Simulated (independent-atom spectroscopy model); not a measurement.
## X-ray reflectivity of NbN / SiC

Calculated: specular X-ray reflectivity by Parratt recursion with Névot-Croce roughness and Henke factors; no beam divergence or background; θ is the grazing angle of incidence, not 2θ. Photon energy 8047.8 eV; layers from the top.

```
layer  density (g/cm³)  thickness (nm)  roughness of its top (nm)
  NbN              8.1            29.7                       0.93
  SiC             3.21       substrate                       0.48
```

```csv
θ (°),log₁₀ R
0.08,-0.01
0.11,-0.01
0.14,-0.02
0.17,-0.02
0.2,-0.03
0.23,-0.04
0.26,-0.04
0.29,-0.05
0.32,-0.07
0.35,-0.10
0.38,-0.18
0.41,-0.68
0.44,-0.76
0.47,-1.13
0.5,-1.70
0.53,-1.28
0.56,-1.54
0.59,-2.46
0.62,-1.95
0.65,-1.78
0.68,-2.14
0.71,-3.18
0.74,-2.46
0.77,-2.22
0.8,-2.48
0.83,-3.46
0.86,-3.15
0.89,-2.66
0.92,-2.73
0.95,-3.31
0.98,-4.47
1.01,-3.22
1.04,-3.03
1.07,-3.29
1.1,-4.35
1.13,-4.08
1.16,-3.46
1.19,-3.45
1.22,-3.87
1.25,-5.33
```

The reflectivity stays below one half from 0.41° on. Away from its ends the grid shows 6 minima deeper than 0.02 in log₁₀ R, and log₁₀ R is -5.3 at 1.25°.
